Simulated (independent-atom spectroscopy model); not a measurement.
Simulated: specular X-ray reflectivity by Parratt recursion with Névot-Croce roughness and Henke factors; no beam divergence or background; θ is the grazing angle of incidence, not 2θ. Photon energy 17479.3 eV (λ = 0.7093 Å).

Problem. A film of Ga₂O₃ lies on SiO₂ (density 2.2 g/cm³, roughness 0.84 nm). What thickness, density and surface roughness give this curve?

(θ (°), log₁₀ R): (0.060, -0.01), (0.070, -0.02), (0.080, -0.02), (0.090, -0.02), (0.100, -0.03), (0.110, -0.03), (0.120, -0.04), (0.130, -0.05), (0.140, -0.07), (0.150, -0.14), (0.160, -0.62), (0.170, -0.77), (0.180, -1.00), (0.190, -1.04), (0.200, -1.74), (0.210, -1.23), (0.220, -1.57), (0.230, -2.08), (0.240, -1.57), (0.250, -1.80), (0.260, -2.53), (0.270, -1.96), (0.280, -1.93), (0.290, -2.55), (0.300, -2.53), (0.310, -2.16), (0.320, -2.38), (0.330, -3.10), (0.340, -2.60), (0.350, -2.43), (0.360, -2.81), (0.370, -3.33), (0.380, -2.77), (0.390, -2.72), (0.400, -3.18), (0.410, -3.48), (0.420, -2.98), (0.430, -2.99), (0.440, -3.49), (0.450, -3.64)

Solution. The curve was made with thickness 48.6 nm, density 5.74 g/cm³ and roughness 0.67 nm. In a fit the fringe spacing fixes the thickness, the fringe contrast, and the critical angle where the film's is the higher one, the density, and the decay at high angle the roughness. Three successive clear minima on this grid, from 0.33° to 0.41°, give λ/(2Δsin θ) ≈ 51 nm without a refraction correction.
